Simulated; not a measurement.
Start of a relaxation of Sn4Ir:

```cif
data_structure
_symmetry_space_group_name_H-M 'P-6m2'
_symmetry_Int_Tables_number 187
_cell_length_a 4.1625
_cell_length_b 4.1625
_cell_length_c 9.9234
_cell_angle_alpha 90.000
_cell_angle_beta 90.000
_cell_angle_gamma 120.000
_cell_volume 148.90
loop_
_atom_site_label
_atom_site_type_symbol
_atom_site_symmetry_multiplicity
_atom_site_Wyckoff_symbol
_atom_site_fract_x
_atom_site_fract_y
_atom_site_fract_z
_atom_site_occupancy
Sn1 Sn 2 h 0.33333 0.66667 0.64518 1
Sn2 Sn 1 b 0.00000 0.00000 0.50000 1
Sn3 Sn 1 f 0.66667 0.33333 0.50000 1
Ir1 Ir 1 e 0.66667 0.33333 0.00000 1
```

Level of theory: DFT PBE, scalar-relativistic, plane waves, PAW. Cutoff 420 eV, Gaussian smearing, Γ-centred meshes. Cell and atoms relax first on a coarse mesh and then on a finer one. In between, the cell is made exact in the group found at 0.06 Å. In metals the finer mesh still leaves noise of several meV/atom or more. The steps can't lower the symmetry of their start. No spin polarisation in the relaxation; trial moments died out in a coarse test.

A guess keeps its type if space group and coordination stay and the shape of the cell changes little (axis ratios within about 15 %, angles within 6°); the volume may change.

Q: Will the relaxed cell still be of the starting type?

A: It doesn't keep its type. The symmetry stays P-6m2 (No. 187). The volume per atom shrinks by 11.5 %, from 29.8 to 26.4 Å³. The shortest distance goes from 2.40 Å (Sn–Sn) to 2.69 Å (Sn–Sn). The ratio c/a of the conventional cell changes by a factor of 0.47. Counting neighbours within 15 % of an atom's shortest distance, the start has Ir 12, Sn 3/7 and the end Ir 8, Sn 2/5/9. In detail, at the end Sn on a site of symmetry 3m is surrounded by 1 Sn at 2.69 Å, 1 Sn at 3.05 Å, 3 Ir at 3.26 Å and 6 Sn at 3.34 Å; Sn on a site of symmetry -6m2 is surrounded by 3 Sn at 2.97 Å and 6 Sn at 3.34 Å; Ir is surrounded by 2 Sn at 2.87 Å and 6 Sn at 3.26 Å; 1 more site not described.

Space group P-6m2 (No. 187). a = 5.151 Å, b = 5.151 Å, c = 5.738 Å, α = 90.00°, β = 90.00°, γ = 120.00°
```
atom  site  symmetry       x       y       z
  Sn    2h       3m. 0.3333  0.6667  0.7656
  Sn    1b      -6m2  0.0000  0.0000  0.5000
  Sn    1f      -6m2  0.6667  0.3333  0.5000
  Ir    1e      -6m2  0.6667  0.3333  0.0000
```

The last run used a 12×12×8 mesh (in the run's order of axes) for its 5-atom cell and Gaussian smearing of 0.10 eV. These runs have no spin–orbit coupling, which can matter for Ir. Symmetry constrained the relaxation, so the result can be a saddle point.

In counts of neighbours, a slash parts the counts of unlike sites.

Wall-clock times with 5 atoms in the input, where recorded: PBE single point (2 runs), 26 to 92 s each; PBE cell relaxation (4 runs), 4.6 to 15 min each. They ran on one thread of Intel Xeon at 2.5 GHz (Skylake/Cascade Lake). Launch command: `dft run input.yaml --threads 1 --pin off --max-ram 2560MiB --backend cpu --events-out ev --progress --plain --runs-dir out`. Each time covers all that its run computed. The hosts were shared with other jobs. The program was a development build.
